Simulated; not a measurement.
Input:

CaZrN2:
```
CaZrN2
1.0
    1.63053     0.94138     5.50486
   -1.63053     0.94138     5.50486
    0.00000    -1.88277     5.50486
Ca Zr N
1 1 2
Direct
  0.00000   0.00000   0.00000
  0.50000   0.50000   0.50000
  0.23880   0.23880   0.23880
  0.76120   0.76120   0.76120
```

This is the LDA-relaxed structure.

### Question
All from LDA in a plane-wave PAW code, unless another level is named. Give the static dielectric constant ε0 (ions relaxed, cell fixed).

### Answer
90.0 (xx = yy), 35.4 (zz).

### Question
What about the Born charges (a third of the trace)?

### Answer
Ca +2.85, Zr +5.71, N -4.28 e.

Space group R-3m. The workflow started from a Materials Project entry (that database holds measured and hypothetical structures alike); the Crystallography Open Database copy checked does not list it. Its standing as an ambient phase is unchecked. Symmetry was held in the LDA relaxation; of distortions, only those at the zone centre were tested. The run is not spin-polarised. Scalar-relativistic: spin–orbit coupling is off unless named, which matters more the heavier the elements.

Potentials: the later of the program's two PAW sets.
